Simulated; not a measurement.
## How far is this TiCo from the hull?

The calculation used DFT PBE, scalar-relativistic, plane waves, PAW. Settings: cutoff 420 eV, Γ-centred meshes spaced at most about 0.3 Å⁻¹, and about 0.25 Å⁻¹ or finer for metals (2π included), Gaussian smearing. Spin is collinear in cells that carry moments; the others ran without spin or lost their moments.

Formation energies are uncorrected and refer to the elements' standard structures at the same level.

These are static total energies at zero pressure. The magnetic state reached may not be the lowest.

The competitors are the elements and 5 reference phases of this chemical system (from databases or known types: Ti2Co, Ti3Co, TiCo, TiCo2, TiCo3), relaxed at the same level; other known phases may be missing.

The candidate was reached from: MnSe type (Fm-3m).

Space group Fm-3m (No. 225). a = 4.852 Å, b = 4.852 Å, c = 4.852 Å, α = 90.00°, β = 90.00°, γ = 90.00°
```json
{"atom": "Ti", "site": "4a", "symmetry": "m-3m", "x": "0.0000", "y": "0.0000", "z": "0.0000"}
{"atom": "Co", "site": "4b", "symmetry": "m-3m", "x": "0.5000", "y": "0.0000", "z": "0.0000"}
```

Question: Is it stable, and against what?

Answer: Not the lowest form: another structure of the same formula lies lower. Its formation energy is 0.079 eV/atom. The lowest competing phase at this composition is this:

```json
{"phase": "TiCo", "space group": "Pm-3m (No. 221)", "source": "Materials Project", "share of atoms": "1.0000", "ΔE_f (eV/atom)": "-0.402"}
```

The candidate lies 0.48 eV/atom above this phase. The candidate matches no cell in the subsets of the Crystallography Open Database and the Materials Project at hand. The margin is far too high for a likely synthesis. It has the rock salt type.
